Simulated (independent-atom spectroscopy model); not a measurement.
Calculated thin-foil intensities (RBEB ionisation, xraylib yields and rates) for an ideal detector. Only a fixed set of main lines is modelled (Kα, Kβ; from Sc Lℓ, Lη, Lα, Lβ1-4,6,15, Lγ1-3; from Gd Mα and Mβ, which are rough), and Siegbahn partners within 80 eV are merged at their weighted mean. Lines under 0.5 % are left out. Conditions: 300 keV beam, spectrum up to 20 keV.

Question: Which composition gives this spectrum?

```csv
energy (keV),relative intensity
1.041,22.0
2.195,100.0
2.281,53.4
8.722,3.5
9.899,7.0
9.989,61.8
10.647,0.66
11.481,0.86
11.561,3.2
11.824,24.4
11.923,12.9
11.992,3.6
13.830,4.9
14.158,0.81
14.262,0.99
```

In this model the signal per atom, relative to the largest, is 0.440 for the peak at 1.041, 1.00 for the peak at 2.195.

A. NaHg
B. Na₃Hg₂
C. NaHg₂
D. Na₃Hg

Answer: C. Assignments: 1.041 Na Kα1,2, 2.195 Hg Mα1,2, 2.281 Hg Mβ, 8.722 Hg Lℓ, 9.899 Hg Lα2, 9.989 Hg Lα1, 10.647 Hg Lη, 11.481 Hg Lβ6, 11.561 Hg Lβ4, 11.824 Hg Lβ1, 11.923 Hg Lβ2,15, 11.992 Hg Lβ3, 13.830 Hg Lγ1, 14.158 Hg Lγ2, 14.262 Hg Lγ3. Intensity over signal per atom gives Na 22.0/0.440 ≈ 50, Hg 100.0/1.00 ≈ 100, in the ratio 1 : 2.
